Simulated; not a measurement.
PbSe (rock salt, Fm-3m) at seven volumes, the unnamed program at the HSE06 level (PAW), scaled uniformly. One row is withheld.

```csv
V (Å³/atom),P (GPa),gap on the k-mesh (eV)
26.724,?,?
27.605,3.59,0.53
28.486,1.65,0.66
29.367,-0.01,0.78
30.249,-1.41,0.88
31.130,-2.61,0.97
32.011,-3.63,1.06
```

### Question
Fit the shown pressures and predict the withheld one.

### Answer
P = (3/2)B₀(x^(7/2) − x^(5/2))[1 + (3/4)(B′ − 4)(x − 1)] with x = (V₀/V)^(2/3). Least squares on the six rows gives V₀ = 29.364 Å³/atom, B₀ = 50.8 GPa, B′ = 4.38. At V = 26.724, x = 1.0648 and P = 5.89 GPa. The run itself gave 5.88 GPa.

### Question
Do the same for the gap.

### Answer
A parabola in y = ln(V/V₀) gives E_g = 0.78 + (3.7)y + (-5)y² eV; at y = -0.0942 that is 0.39 eV. The run gave 0.38 eV.

The HSE06 relaxation kept the symmetry of its start. Spin–orbit coupling is left out wherever it is not named.

Potentials: the later of the program's two PAW sets.
